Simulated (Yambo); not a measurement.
Input:

```
AlP
1.0
    3.86348     0.00000     0.00000
   -1.93174     3.34587     0.00000
    0.00000     0.00000     6.34144
Al P
2 2
Direct
  0.33333   0.66667   0.00007
  0.66667   0.33333   0.50007
  0.33333   0.66667   0.37493
  0.66667   0.33333   0.87493
```

Workflow: PBE (pw.x of Quantum ESPRESSO, ONCV potentials, without SOC), then G0W0 in Yambo (6×6×2 Γ-centred k mesh, 179 bands and a 10 Ry block in the screening, 179 bands in G with the Bruneval-Gonze terminator, plasmon pole fitted at 27.2 eV).

**Question.** Give the PBE and G0W0 gaps between the band edges found on this mesh, and say where the edges lie.

**Answer.** Edges: Γ → M. PBE: 1.94 eV; G0W0: 2.80 eV. Nearest settings tried, and what they do to the gap: 109 bands in W, 109 bands in G: -24 meV; 1 Ry block (11 vectors against 325): -269 meV. Not varied: mesh. So the settings aren't converged at that level. 

Geometry of the Materials Project entry, not relaxed at this level.

This is not the ordinary phase of the substance; no match was found in the copy of COD used, and its stability was not checked.
